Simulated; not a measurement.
## Quadrupolar parameters in Cs4MnSb2Cl12

The cell is a computed structure from the Materials Project (it need not be an observed phase), atoms as given.

```
Cs Mn Sb Cl
1.0
     6.65502   -3.83869    0.00000
     6.65502    3.83869    0.00000
    -4.38971    0.00000   12.43705
Cs Mn Sb Cl
4 1 2 12
Cartesian
  4.4727 0.0000 10.8100
  4.4476 0.0000 1.6270
  8.9009 0.0000 7.7033
  0.0194 0.0000 4.7337
  4.4602 0.0000 6.2185
  0.0295 0.0000 9.3625
  8.8908 0.0000 3.0745
  5.5089 1.7902 7.6810
  3.4114 1.7902 4.7560
  3.4114 -1.7902 4.7560
  5.5089 -1.7902 7.6810
  2.4056 0.0000 7.6977
  6.5148 0.0000 4.7393
  1.0597 1.7914 10.7903
  7.8606 1.7914 1.6467
  7.8606 -1.7914 1.6467
  1.0597 -1.7914 10.7903
  -2.0373 0.0000 10.7835
  10.9576 0.0000 1.6535
```

Atoms are numbered from 1 in the order listed; like atoms form one site, named after its first atom.

The numbers come from a DFT calculation (r2SCAN, plane waves and PAW, scalar-relativistic, collinear spin, 500 eV cutoff, Γ-centred 4×4×3 k-points, Fermi–Dirac smearing 0.02 eV). Start moments as typed (μB): 5 on each Mn, none on the rest.

Conventions: |V_zz| ≥ |V_yy| ≥ |V_xx|, η = (V_xx − V_yy)/V_zz, C_Q = eQV_zz/h. Directions are in the Cartesian axes of the cell vectors above, for the atom listed; none is given where the gradient is under 0.02 or η is above 0.95.

(1) Which values are expected at the nuclei?

Answers

(1) 

```
site  first atom                                 first shell  V_zz (10²¹ V/m²)     η  direction of V_zz (x, y, z)
 Cs1           1                        12 Cl at 3.74–3.89 Å             -1.15  0.04               0.01 0.00 1.00
 Cs3           3                        12 Cl at 3.77–3.89 Å              0.72  0.13               0.09 0.00 1.00
  Mn           5                         6 Cl at 2.53–2.54 Å             -0.19  0.74              -0.45 0.00 0.89
  Sb           6         3 Cl at 2.51 Å; also 3 Cl at 2.90 Å             -9.76  0.01              -0.01 0.00 1.00
 Cl8           8  1 Mn at 2.54 Å, 1 Sb at 2.90 Å, angle 180°             10.04  0.00               0.40 0.69 0.60
Cl12          12  1 Mn at 2.53 Å, 1 Sb at 2.90 Å, angle 179°             10.04  0.00              0.80 0.00 -0.59
Cl14          14                              1 Sb at 2.51 Å             15.04  0.02               0.41 0.72 0.57
Cl18          18                              1 Sb at 2.51 Å             15.10  0.02              0.83 0.00 -0.56
```

At Cl14 and Cl18 V_zz points along its bond to Sb (within 1°) in each case. At Sb V_zz stands upright on the plane through its three neighbours (within 1°). At Cl8 V_zz points along the line of its two bonds (within 2°).

The largest force is 0.3 eV/Å, so the atoms aren't at the calculated equilibrium and relaxing them would move these values. The program didn't check the stability of this electronic state in full, so a lower one may lie near. Without spin–orbit coupling (the program notes it for Cs and Sb) the gradients can shift by some per cent, and by up to a factor of two, as the program warns. With these PAW files V_zz is typically within 2 to 3 % of all-electron values, but misses above 10 % occur on Sb. All moments are parallel here, as the start or the cell imposes; many such compounds order antiparallel, where fields and spin densities carried over to other atoms largely cancel. The magnetic order is the one that the run reached from its start moments, not necessarily the measured one.

The run took 13 min of wall time (25 min of CPU time) and 4 GiB at its peak, on 2 threads of Arm Neoverse N1 (aarch64; 36 cores open to the job, memory cap 5.0 GiB, no GPU), a shared host with a load of 0.9 a core.
